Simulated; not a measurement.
Values for one crystal, relaxed and computed with PBEsol (plane waves, PAW); other levels are named.

| Quantity | Result |
|---|---|
| Volume per atom | 11.37 Å³ |
| Electronic character | no gap, with almost no states at the Fermi level (zero-gap or semimetallic) |
| Elastic constants (relaxed ions, GPa) | C11 = 216, C12 = 116, C44 = 72.1 |
| Density of states at the Fermi level | 0.00 states/eV per atom (mean over ±0.08 eV) |
| Formation energy from the elements (no fitted shifts) | 0.039 eV/atom |
| Poisson's ratio | 0.32 |
| Young's modulus | 164 GPa |

Q: Pick the material that matches.
A. Zn3N2, anti-bixbyite
B. ZnHgTe2, R3m (Zn on 3a, Hg on 3a, Te on 3a, Te on 3a)
C. Ti2BiN, P6_3/mmc (Ti on 4f, Bi on 2c, N on 2a)
D. Cu3N, Pm-3m (N on 1a, Cu on 3d)

A: A, Zn3N2, anti-bixbyite

Space group Ia-3 (anti-bixbyite). The cell was relaxed with PBEsol under the symmetry of its start. As this level gives no gap, shear constants depend on the k-mesh and smearing (Fermi–Dirac, 0.1 eV here). The references are the lowest solids computed at this level, not always the standard phases (solids in place of the gases).

Potentials: the later of the program's two PAW sets.
